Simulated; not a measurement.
A starting guess for SiRh:

```xyz
4
Lattice="-1.6018 1.6018 5.4230 1.6018 -1.6018 5.4230 1.6018 1.6018 -5.4230" Properties=species:S:1:pos:R:3 pbc="T T T"
Rh     0.0000     0.0000     5.4230
Rh     1.6018     0.0000     2.7115
Si     0.0000     0.0000     9.9350
Si     0.0000     1.6018     1.8004
```

Question: What pressure and largest force component does plane-wave PAW PBE find here?

Answer: 6.0 GPa and 0.01 eV/Å.

Question: Cell and atoms are relaxed under the start's symmetry. What changes?

Answer: The volume grows by 0.4 % and the energy changes by -55 meV/atom; space group I4_1md. Structure at the end of this first relaxation, on a 10×10×10 k-mesh:
```xyz
4
Lattice="-1.6926 1.6926 4.8773 1.6926 -1.6926 4.8773 1.6926 1.6926 -4.8773" Properties=species:S:1:pos:R:3 pbc="T T T"
Rh     0.0000     0.0000     4.8263
Rh     1.6926     0.0000     2.3877
Si     0.0000     0.0000     8.9860
Si     0.0000     1.6926     1.6702
```

The cell is a constructed one: a structure type filled with these elements; neither database checked (COD, Materials Project) lists it. COD files the formula under space group No. 14, so this cell is another polymorph or a model. Its standing as an ambient phase is unchecked. The PBE relaxation kept the symmetry of its start; its stability against distortions is not shown here. The run is not spin-polarised.

Potentials: the later of the program's two PAW sets.
